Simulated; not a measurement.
KNbO₃ (cubic perovskite, space group No. 221) at seven volumes, the unnamed program at the PBE level (PAW), scaled uniformly. One row is withheld.

```json
[
 {"V (Å³/atom)": "11.880", "P (GPa)": "20.47"},
 {"V (Å³/atom)": "12.272", "P (GPa)": "12.49"},
 {"V (Å³/atom)": "12.664", "P (GPa)": "5.73"},
 {"V (Å³/atom)": "13.055", "P (GPa)": "0.00"},
 {"V (Å³/atom)": "13.447", "P (GPa)": "-4.86"},
 {"V (Å³/atom)": "13.839", "P (GPa)": "-8.97"},
 {"V (Å³/atom)": "14.230", "P (GPa)": "?"}
]
```

Fit the shown pressures and predict the withheld one.

P = (3/2)B₀(x^(7/2) − x^(5/2))[1 + (3/4)(B′ − 4)(x − 1)] with x = (V₀/V)^(2/3). Least squares on the six rows gives V₀ = 13.056 Å³/atom, B₀ = 176 GPa, B′ = 4.48. At V = 14.230, x = 0.9442 and P = -12.50 GPa. The run itself gave -12.45 GPa.

Space group Pm-3m (cubic perovskite). This is a known high-temperature phase of the composition, computed here at zero pressure and temperature. Symmetry was held in the PBE relaxation; its stability against distortions is not shown here. No spin polarisation was allowed.

Potentials: the later of the program's two PAW sets.
